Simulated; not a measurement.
Relaxed CaC₂ (space group I4/mmm):

```xyz
3
Lattice="-1.9331 1.9331 3.1964 1.9331 -1.9331 3.1964 1.9331 1.9331 -3.1964" Properties=species:S:1:pos:R:3 pbc="T T T"
Ca     0.0000     0.0000     0.0000
C      0.0000     0.0000     3.8224
C      0.0000     0.0000     2.5705
```

Scan: atom 2 (C, nearest neighbour C at 1.252 Å; its periodic images, 3.87 Å or more away, move with it) is displaced along Cartesian z, direction (0.000, 0.000, 1.000) in Cartesian axes, by s. The other atoms stay.

Level of theory: r2SCAN (plane waves to 500 eV, PAW, scalar-relativistic). k mesh 10×10×10 (Γ-centred), Fermi-Dirac smearing 0.05 eV. The energy includes the smearing's −TS. Left out: 3 of 11 points, with atoms too close for the PAW data. CaC2 was relaxed with its symmetry unable to fall. This structure of CaC2 comes from the Materials Project and wasn't matched to a measured cell, so whether it has been observed is unchecked. ΔE is measured from the undisplaced structure.

```tsv
s (Å)	ΔE (meV/cell)
-0.100	498
-0.050	113
0.000	0
0.050	93
0.100	341
0.150	702
0.200	withheld
0.250	1655
```

Task: Fit a polynomial form (powers 2, 3, 4) to the given rows and predict ΔE at s = 0.200.

Result: Least squares on the 7 given rows: ΔE = (41180)·s² + (-78310)·s³ + (78060)·s⁴, in meV/cell with s in Å; root-mean-square residual 0.3 meV/cell. At 0.200 the fit gives 1146 meV/cell; the calculation gives 1148 meV/cell, so the interpolation is off by -2 (-0.2 %). The quadratic term alone would give 1647 meV/cell.

(A displaced cell: forces are minus the slopes of the energy, force constants its curvatures, and phonons follow from these.)
